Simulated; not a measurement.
YCuO₂ in space group R-3m (No. 166; Y on 3b, Cu on 3a, O on 6c) under volume change, DFT-PBE with PAW potentials, shape and atoms relaxed at each volume.

| V (Å³/atom) | E − E(relaxed) (meV/atom) | P (GPa) | gap on the k-mesh (eV) |
|---|---|---|---|
| 14.215 | 52.7 | 12.99 | 2.80 |
| 14.683 | 22.2 | 8.00 | 2.81 |
| 15.152 | 5.3 | 3.70 | 2.78 |
| 15.620 | 0.0 | 0.01 | 2.68 |
| 16.089 | 4.7 | -3.16 | 2.58 |
| 16.558 | 18.0 | -5.86 | 2.49 |
| 17.026 | 38.6 | -8.18 | 2.40 |

**Question.** What does a third-order Birch–Murnaghan fit give for V₀, B₀ and B′?

**Answer.** V₀ = 15.62 Å³/atom, B₀ = 113 GPa, B′ = 4.1.

The workflow started from a Materials Project entry (that database holds measured and hypothetical structures alike); the Crystallography Open Database copy checked does not list it. Whether it is the stable phase at ambient conditions was not checked. The PBE relaxation kept the symmetry of its start; its stability against distortions is not shown here. No spin polarisation was allowed. No Hubbard U is applied. Spin–orbit coupling is left out wherever it is not named.

Potentials: the later of the program's two PAW sets.
